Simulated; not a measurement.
Method: DFT PBE, scalar-relativistic, plane waves, PAW. Settings: cutoff 420 eV, Γ-centred meshes spaced at most about 0.3 Å⁻¹, and about 0.25 Å⁻¹ or finer for metals (2π included), Gaussian smearing. No spin polarisation.

Each guess is relaxed in cell and atoms at zero pressure, on a coarse mesh first where it starts far from rest and then on a converged one. The steps can't lower the symmetry of the start, but it can rise. Energies are static (0 K, no zero-point motion).

Two unrelaxed guesses for Na2PS:

A.

```
CELL_PARAMETERS angstrom
5.67242 0.00000 0.00000
-2.83621 4.91246 0.00000
0.00000 0.00000 4.94903
ATOMIC_POSITIONS crystal
Na 0.00000 0.00000 0.74269
Na 0.00000 0.00000 0.25731
P 0.00000 0.00000 0.00000
S 0.00000 0.00000 0.50000
```

B.

```
CELL_PARAMETERS angstrom
4.35714 0.00000 0.00000
-2.17857 3.77339 0.00000
0.00000 0.00000 5.51938
ATOMIC_POSITIONS crystal
Na 0.33333 0.66667 0.91934
Na 0.66667 0.33333 0.08066
P 0.00000 0.00000 0.00000
S 0.00000 0.00000 0.50000
```

Task: Where do they end, and which end is lower?

Result: B ends lower, by 0.70 eV/atom. A: P6/mmm at 34.5 Å³/atom → P6/mmm at 22.8 Å³/atom; B: P-3m1 at 22.7 Å³/atom → P-3m1 at 22.5 Å³/atom. Counting P or S atoms around Na (for each partner element, those within 1.25 times its shortest distance or 1.15 times the sum of covalent radii, where it is the nearest in units of that sum or under 1.3), the end of A has Na 2 and the end of B has Na 6. End of A. Conventional cell: a = 3.171 Å, c = 10.449 Å. Na is surrounded by 1 S at 2.56 Å, 1 P at 2.66 Å and 6 Na at 3.17 Å; P is surrounded by 2 Na at 2.66 Å and 6 P at 3.17 Å; S is surrounded by 2 Na at 2.56 Å and 6 S at 3.17 Å. End of B. Conventional cell: a = 4.601 Å, c = 4.919 Å. Around Na lie 3 S at 2.92 Å, 3 P at 2.93 Å and 6 Na at 3.60–3.64 Å; around P lie 2 S at 2.46 Å and 6 Na at 2.93 Å; around S lie 2 P at 2.46 Å and 6 Na at 2.92 Å.

Ends held by symmetry can be saddle points. In P-3m1, P6/mmm an odd number of electrons in the primitive cell allows no gap without spin; a larger cell or a magnetic state could open one.
